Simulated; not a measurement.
CsGeI$_{3}$:
```
CELL_PARAMETERS angstrom
      4.21766     2.43507     3.58885
     -4.21766     2.43507     3.58885
      0.00000    -4.87014     3.58885
ATOMIC_POSITIONS crystal
  Cs 0.59468 0.59468 0.59468
  Ge 0.12799 0.12799 0.12799
  I  0.09133 0.09133 0.58266
  I  0.09133 0.58266 0.09133
  I  0.58266 0.09133 0.09133
```

Relaxed with r²SCAN. Special points in fractions of this cell's reciprocal vectors: Γ (0.000, 0.000, 0.000); T (0.500, 0.500, 0.500); H2 (0.526, 0.474, 0.500); H0 (0.500, -0.474, 0.474); L (0.500, 0.000, 0.000); S0 (0.487, -0.487, 0.000); S2 (0.513, 0.000, 0.487); F (0.500, 0.000, 0.500).

Question: List the band energies nearest the valence-band maximum at these points for the unnamed program at the r²SCAN level (PAW).

Answer: In eV from the valence-band maximum; about four levels below and three above (degenerate sets whole), none deeper than 8.9 eV; points with the same levels are listed once.

```json
[
 {"k": "Γ", "below": "-1.82 -1.69 -1.69 -1.67", "above": "3.42 3.71 3.97 3.97"},
 {"k": "T", "below": "-1.24 -1.23 -1.23 0.00", "above": "1.10 1.46 1.46"},
 {"k": "H2", "below": "-1.25 -1.24 -1.23 -0.03", "above": "1.11 1.48 1.52"},
 {"k": "L", "below": "-2.08 -1.96 -1.81 -1.25", "above": "1.91 4.27 5.01"},
 {"k": "S0", "below": "-2.19 -2.13 -1.25 -0.61", "above": "1.54 1.84 4.75"},
 {"k": "F", "below": "-2.19 -2.13 -1.25 -0.60", "above": "1.53 1.83 4.75"}
]
```

Space group R3m. The first step of the workflow began from a Materials Project structure, measured or hypothetical; the Crystallography Open Database files this formula in space group No. 160, but the cells were not matched. Whether it is the stable phase at ambient conditions was not checked. The r²SCAN relaxation kept the symmetry of its start; of distortions, only those at the zone centre were tested. Spin–orbit coupling is left out wherever it is not named.

Potentials: the later of the program's two PAW sets.
